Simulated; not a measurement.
## Formation energy of AgAt (space group F-43m, from a cell of AgI)

Method: PBEsol, scalar-relativistic; no spin polarisation; PAW, 600 eV, 8×8×8 k-mesh, Gaussian smearing of 0.05 eV. The datasets are the program's generated set soft_2.

The cell came from substitution into a structure type; whether the compound takes it is for experiment to say.

The structure is cubic, space group F-43m (No. 216). Conventional cell: a = 6.638 Å, b = 6.638 Å, c = 6.638 Å, α = 90.00°, β = 90.00°, γ = 90.00°. Ag (site symmetry -43m) has 4 At at 2.87 Å as nearest neighbours. At (site symmetry -43m) has 4 Ag at 2.87 Å as nearest neighbours. (Neighbours are counted to 15 % beyond the shortest distance.)

The elements were computed in their standard states with the same datasets, cutoff and functional (metals past bismuth relaxed, though not below 94.5 % of their measured volumes, the rest of the way estimated from pressure and bulk modulus). The standard states of At and Fr have never been measured, so computed structures stand in. Absolute energies hang on the potentials; compare differences alone.

Energy of the relaxed cell (2 atoms, smearing extrapolated to zero): -25114.601 eV. Elements, in eV/atom: Ag -7522.251, At -17592.240.

Question: What is the formation energy?

Answer: [-25114.601 − (1 × -7522.251 + 1 × -17592.240)] / 2 = -0.05 eV/atom, or -5 kJ per mole of atoms.

The value is for 0 K, without zero-point energy. A negative value shows stability against the elements alone, not against other compounds or structures.

Formal charges Ag⁺, At⁻ balance and leave closed shells on every ion, so a band insulator is expected, and the gap is 0.29 eV.

Scalar-relativistic only: spin–orbit splittings of the heavy atoms' levels are missing. The cutoff lies a little under the one recommended for one of the datasets. Spin–orbit coupling shifts the heavy anion's p levels by more than this gap and may close it.

Run times: 5 of the runs behind this (PBEsol single point; inputs of 2 atoms) took 2.7 to 12 s of wall time each (median 2.9 s), on 4 threads (processor not recorded). The program was a development build.
